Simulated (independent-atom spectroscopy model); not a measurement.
X-ray reflectivity of MoSe₂ / ZnSe / Si

Model calculation of the specular X-ray reflectivity by Parratt recursion with Névot-Croce roughness and Henke factors; no beam divergence or background; θ is the grazing angle of incidence, not 2θ. Photon energy 8047.8 eV; layers from the top.

```
layer  density (g/cm³)  thickness (nm)  roughness of its top (nm)
MoSe₂             6.86            10.2                        0.5
 ZnSe             4.83            1.77                       0.45
   Si             2.33       substrate                       0.38
```

(θ (°), log₁₀ R): (0.100, -0.01), (0.150, -0.02), (0.200, -0.03), (0.250, -0.07), (0.300, -0.15), (0.350, -0.30), (0.400, -0.59), (0.450, -1.10), (0.500, -1.91), (0.550, -2.31), (0.600, -2.01), (0.650, -1.95), (0.700, -2.08), (0.750, -2.34), (0.800, -2.72), (0.850, -3.10), (0.900, -3.16), (0.950, -3.07), (1.000, -3.05), (1.050, -3.14), (1.100, -3.31), (1.150, -3.51), (1.200, -3.65), (1.250, -3.71), (1.300, -3.77), (1.350, -3.88), (1.400, -4.06), (1.450, -4.25), (1.500, -4.30), (1.550, -4.23), (1.600, -4.17), (1.650, -4.20), (1.700, -4.34), (1.750, -4.64), (1.800, -5.12), (1.850, -5.39), (1.900, -5.00), (1.950, -4.74), (2.000, -4.66), (2.050, -4.72), (2.100, -4.93), (2.150, -5.35), (2.200, -6.29), (2.250, -6.23), (2.300, -5.52), (2.350, -5.27), (2.400, -5.22), (2.450, -5.33), (2.500, -5.59), (2.550, -6.10), (2.600, -7.63), (2.650, -6.65), (2.700, -6.08), (2.750, -5.89), (2.800, -5.90), (2.850, -6.05), (2.900, -6.38), (2.950, -7.04)

The reflectivity stays below one half from 0.4° on. Away from its ends the grid shows 6 minima deeper than 0.02 in log₁₀ R, and log₁₀ R is -7.0 at 2.95°.
